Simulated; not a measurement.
With DFT-PBE with PAW potentials, GeS₂ in the tetragonal phase (I-42d; Ge on 4a, S on 8d) relaxes to a = 5.806 Å, c = 9.092 Å. Ge has 4 nearest neighbours from 2.25 Å (tetrahedral); S has 2 nearest neighbours from 2.25 Å (bent). Against the elements it lies at -31 kJ/mol-atom, with no fitted shifts.

The Kohn–Sham gap is 2.53 eV (direct). The valence maximum lies at Γ and the conduction minimum at Γ. The electron mass is 0.45, 0.45, 0.59 mₑ (principal values). The hole mass is 0.38, 1.1, 1.1 mₑ (principal values).

The bulk modulus is 17.5 GPa.

The workflow started from a Materials Project entry (that database holds measured and hypothetical structures alike); the Crystallography Open Database files this formula in space group No. 122, but the cells were not matched. Whether it is the stable phase at ambient conditions was not checked. The cell was relaxed with PBE under the symmetry of its start; whether a distortion lowers the energy is not shown. The references are the lowest solids computed at this level, not always the standard phases. Scalar-relativistic: spin–orbit coupling is off unless named, which matters more the heavier the elements.

Potentials: the later of the program's two PAW sets.
